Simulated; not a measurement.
With PBE (plane waves, PAW), NbRu in the L1₀ or tetragonal B2 structure (P4/mmm) relaxes to a = 3.058 Å, c = 3.418 Å. Against the elements it lies at -0.19 eV/atom, with no fitted shifts.

Electronic character: metallic (no gap).

An equation-of-state fit gives a bulk modulus of 234 GPa.

The workflow started from an entry of the Crystallography Open Database (COD), which files this formula under 2 space groups. Its standing as an ambient phase is unchecked. The PBE relaxation kept the symmetry of its start; whether a distortion lowers the energy is not shown. No spin polarisation was allowed. Axis ratios of metals converge slowly with the k-mesh, so a and c are less sure than the volume. The references are the lowest solids computed at this level, not always the standard phases. Spin–orbit coupling is left out wherever it is not named.

Potentials: the later of the program's two PAW sets.
